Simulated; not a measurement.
# YRh$_{5}$: enthalpy under pressure, worked through

All numbers below come from an electronic-structure code, DFT r2SCAN, scalar-relativistic, plane waves, PAW. (500 eV cutoff, 12×12×8 k-mesh, Gaussian smearing of 0.10 eV, no spin polarisation)

The relaxed crystal:

```
Y Rh
1.0
     5.18211    0.00000    0.00000
    -2.59105    4.48784    0.00000
     0.00000    0.00000    4.29105
Y Rh
1 5
Cartesian
  0.0000 0.0000 0.0000
  0.0000 2.9919 0.0000
  2.5911 1.4959 0.0000
  2.5911 0.0000 2.1455
  1.2955 2.2439 2.1455
  -1.2955 2.2439 2.1455
```

Cell and atoms were relaxed at each target pressure within the start's symmetry (P6/mmm), at zero temperature; other phases can be more stable under pressure. H = E + PV with P the target; E is the free energy at the smearing used, whose derivative the pressure is, per atom and counted from zero pressure.

```tsv
P (GPa)	V (Å³/atom)	E − E0 (meV)	H − H0 (meV)
0	16.632	0.0	0.0
1	16.550	0.3	103.6
4	16.312	3.9	411.2
12	15.760	31.1	1211.5
25	15.046	112.4	2460.1
```

Thermodynamics gives dH/dP = V along a relaxed path. Integrate V over P by the trapezoid rule and compare with the computed enthalpies.

With 1 eV/Å³ = 160.22 GPa, each step adds the mean volume times ΔP / 160.22:
| P (GPa) | ∫V dP (meV) | H − H0 (meV) | difference (meV) |
| --- | --- | --- | --- |
| 1 | 103.6 | 103.6 | 0.0 |
| 4 | 411.2 | 411.2 | 0.0 |
| 12 | 1211.9 | 1211.5 | 0.4 |
| 25 | 2461.7 | 2460.1 | 1.5 |

V(P) curves upward, so the trapezoid rule runs high; integrating a smooth curve through the same points (P as a polynomial of degree 4 in ln V) puts that excess at about 1.5 meV at 25 GPa, against the 1.5 meV found.

At 25 GPa, how much of the enthalpy change is stored energy and how much is the PV term?

E rises by 112 meV/atom and PV is 25 × 15.046 / 160.22 = 2348 meV/atom, so PV makes 95 % of ΔH. So between rival structures at high pressure a small difference in volume can outweigh the difference in energy: 1 % of this volume is worth 23.5 meV/atom at this pressure.

What bulk modulus do the lowest pressures give, and how is the compression shared among the axes?

From the pressures that the runs reached, -1.01 GPa (16.719 Å³) and 0.99 GPa (16.550 Å³), B = −ΔP/Δln V = 2.00 / 0.0102 = 197 GPa, a mean over that range. The linear compressibilities −Δln(length)/ΔP are 1.85 along a, 1.85 along b, 1.38 along c (in TPa⁻¹). With fixed angles they add up to 1/B: 5.09 against 5.09. Softest: a and b, at 36 % of the volume change per axis.

Cost: 6 of the runs behind this (inputs of 6 atoms) took 4.4 to 6.7 min of wall time each (median 4.7 min), on one thread of Arm Neoverse V1. Among them: r2SCAN cell relaxation, 6.7 min. Launch command: `dft run input.yaml --threads 1 --pin off --max-ram 2560MiB --backend cpu --events-out ev --progress --plain --runs-dir out`. The hosts were shared, so the times are rough. The program was a development build.
